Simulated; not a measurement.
A starting guess for NbSi₂:

```
CELL_PARAMETERS angstrom
     -1.63527     1.63527     4.00240
      1.63527    -1.63527     4.00240
      1.63527     1.63527    -4.00240
ATOMIC_POSITIONS crystal
  Nb 0.00000 0.00000 0.00000
  Si 0.33530 0.33530 0.00000
  Si 0.66470 0.66470 0.00000
```

### Question
What pressure and largest force component does PBE in a plane-wave PAW code find here?

### Answer
8.4 GPa and 0.32 eV/Å.

### Question
Cell and atoms are relaxed under the start's symmetry. What changes?

### Answer
The volume grows by 3.9 % and the energy changes by -24 meV/atom; space group I4/mmm. Structure at the end of this first relaxation, on a 10×10×10 k-mesh:
```
CELL_PARAMETERS angstrom
     -1.64030     1.64030     4.13360
      1.64030    -1.64030     4.13360
      1.64030     1.64030    -4.13360
ATOMIC_POSITIONS crystal
  Nb 0.00000 0.00000 0.00000
  Si 0.33127 0.33127 0.00000
  Si 0.66873 0.66873 0.00000
```

The cell is a constructed one: a structure type filled with these elements; neither database checked (COD, Materials Project) lists it. COD files the formula under space group No. 180, 181, so this cell is another polymorph or a model. Whether it is the stable phase at ambient conditions was not checked. The cell was relaxed with PBE under the symmetry of its start; its stability against distortions is not shown here. No spin polarisation was allowed.

Potentials: the later of the program's two PAW sets.
